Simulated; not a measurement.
TiO$_{2}$ in space group C2/m (No. 12; Pearson symbol mS24) at seven volumes, the unnamed program at the r²SCAN level (PAW), shape and atoms relaxed at each. One row is withheld.

| V (Å³/atom) | P (GPa) | gap on the k-mesh (eV) |
|---|---|---|
| 10.828 | 21.36 | 3.56 |
| 11.185 | 13.74 | 3.44 |
| 11.542 | ? | ? |
| 11.899 | 0.00 | 3.22 |
| 12.256 | -5.52 | 3.13 |
| 12.613 | -10.18 | 3.04 |
| 12.970 | -13.87 | 2.96 |

Question: Fit the shown pressures and predict the withheld one.

Answer: P = (3/2)B₀(x^(7/2) − x^(5/2))[1 + (3/4)(B′ − 4)(x − 1)] with x = (V₀/V)^(2/3). Least squares on the six rows gives V₀ = 11.902 Å³/atom, B₀ = 192 GPa, B′ = 3.67. At V = 11.542, x = 1.0207 and P = 6.24 GPa. The run itself gave 6.44 GPa.

Question: Do the same for the gap.

Answer: A parabola in y = ln(V/V₀) gives E_g = 3.22 + (-3.3)y + (3)y² eV; at y = -0.0307 that is 3.33 eV. The run gave 3.32 eV.

The first step of the workflow began from a Materials Project structure, measured or hypothetical; the Crystallography Open Database copy checked does not list it. It is not the phase usual at ambient conditions (space group No. 61, 136, 141). The cell was relaxed with r²SCAN under the symmetry of its start; whether a distortion lowers the energy is not shown. No spin polarisation was allowed.

Potentials: the earlier of the program's two PAW sets. The files were generated under PBE; for other functionals the program regenerates the frozen cores, and for LDA and PBEsol the local potential too.
